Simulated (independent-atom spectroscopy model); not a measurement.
# BaTi₂Bi₂O: electron backscattering and penetration

Material: BaTi₂Bi₂O, density 7.513 g/cm³ (from a DFT-relaxed cell). Monte Carlo simulation with 6000 electron tracks, free-atom Dirac elastic cross sections and the Joy-Luo stopping power; no straggling, secondaries or channelling.

Beam tilt 60° from the normal.

| beam (keV) | backscatter coefficient | mean exit energy / beam energy | depth holding 99 % of tracks (nm) | median deposition depth (nm) | radius holding 90 % of exits (nm) |
| --- | --- | --- | --- | --- | --- |
| 7 | 0.58 | 0.78 | 240 | 57 | 140 |
| 10 | 0.60 | 0.81 | 400 | 100 | 230 |
| 20 | 0.60 | 0.82 | 1200 | 310 | 660 |

Run: 0.86 s of CPU time on 1 thread of Intel(R) Xeon(R) Processor @ 2.60GHz (shared host), peak memory 0.87 GiB.
